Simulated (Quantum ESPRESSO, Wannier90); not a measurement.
**WSe2 monolayer, plane waves to Wannier functions**

```
begin unit_cell_cart
ang
    3.3199301218    0.0000000000    0.0000000000
   -1.6599650609    2.8751438242    0.0000000000
    0.0000000000    0.0000000000   17.3243999800
end unit_cell_cart
begin atoms_frac
W   -0.3333333333  0.3333333333  0.0000000000
Se   0.3333333333 -0.3333333333 -0.0959456023
Se   0.3333333333 -0.3333333333  0.0959456023
end atoms_frac
```

Materials Project entry mp-1821; symmetrised, unrelaxed at this level. Computed values, not measurements, from PBEsol: Quantum ESPRESSO (norm-conserving PseudoDojo potentials, cutoff 69 Ry, spinors with spin-orbit coupling) on a Γ-centred 6×6×1 mesh, then Wannier90. Density: 12×12×1 mesh, cold smearing 0.01 Ry. The layer is cut from the bulk entry, unrelaxed, and repeats every 17.3 Å along c.

A tight-binding model is made by disentanglement and projection with no localisation steps (num_iter = 0), so the 22 orbitals stay atom-like: hydrogen-like W: d; Se: p, axes along x, y, z; frozen window up to 3.55 eV relative to the valence-band maximum. It follows pw.x to 13 meV rms for states up to 2.2 eV relative to the valence-band maximum. Matrix elements depend on this choice of orbitals and windows.

The 20 largest hoppings ⟨m,0|H|n,R⟩ between different sites (one of each Hermitian pair; signs follow the real orbitals' lobes; the list may end inside a set of equal values):

```tsv
m	n	R	distance of the centres (Å)	t (eV)	Im t (eV)
Se3 py↓	W1 dyz↓	1 0 0	2.47	1.531	0.000
Se2 py↑	W1 dyz↑	1 0 0	2.47	-1.531	0.000
Se3 py↑	W1 dyz↑	1 0 0	2.47	1.531	0.000
Se2 py↓	W1 dyz↓	1 0 0	2.47	-1.531	0.000
Se3 pz↑	Se2 pz↑	0 0 0	3.51	1.221	0.000
Se3 pz↓	Se2 pz↓	0 0 0	3.51	1.221	0.000
Se2 px↑	Se2 px↑	1 0 0	3.32	1.023	-0.011
Se2 px↓	Se2 px↓	1 0 0	3.32	1.023	0.011
Se3 px↑	Se3 px↑	1 0 0	3.32	1.023	-0.011
Se3 px↓	Se3 px↓	1 0 0	3.32	1.023	0.011
Se2 pz↑	W1 dyz↑	1 0 0	2.58	-1.019	0.000
Se2 pz↓	W1 dyz↓	1 0 0	2.58	-1.019	0.000
Se3 pz↑	W1 dyz↑	1 0 0	2.58	-1.019	0.000
Se3 pz↓	W1 dyz↓	1 0 0	2.58	-1.019	0.000
Se3 px↓	W1 dxz↓	1 -1 0	2.48	1.007	0.007
W1 dxz↓	Se2 px↓	0 1 0	2.48	-1.007	-0.007
Se2 px↑	W1 dxz↑	1 -1 0	2.48	-1.007	0.007
Se3 px↑	W1 dxz↑	1 -1 0	2.48	1.007	-0.007
W1 dxz↑	Se2 px↑	0 1 0	2.48	-1.007	0.007
W1 dxz↑	Se3 px↑	0 1 0	2.48	1.007	-0.007
```
